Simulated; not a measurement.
W2Cl2N:
```xyz
5
Lattice="2.9204 0.0000 0.0000 -1.4602 2.5291 0.0000 0.0000 0.0000 39.0000" Properties=species:S:1:pos:R:3 pbc="T T F"
Cl     0.0000     1.6861    16.2000
W      1.4602     0.8430    18.0558
N      0.0000     0.0000    19.5000
W      0.0000     1.6861    20.9442
Cl     1.4602     0.8430    22.8000
```
Free-standing layer in the xy plane with vacuum along z and no interaction between images.

Relaxed with r²SCAN+D4.

Question: All from DFT-r²SCAN+D4 with PAW potentials, unless another level is named. Give the electronic character.

Answer: metallic.

Question: Next, the gap with spin–orbit coupling?

Answer: none.

Question: And the work function?

Answer: 3.98 eV.

Space group P-3m1 (M2XT2 MXene (fcc sites)-type). The layer was typed in or built on a layer type; whether it exists free-standing was not checked. The r²SCAN+D4 relaxation kept the symmetry of its start; whether a distortion lowers the energy is not shown. The workflow began spin-polarised and lost its moments. Spin–orbit coupling is left out wherever it is not named.

Potentials: the later of the program's two PAW sets.
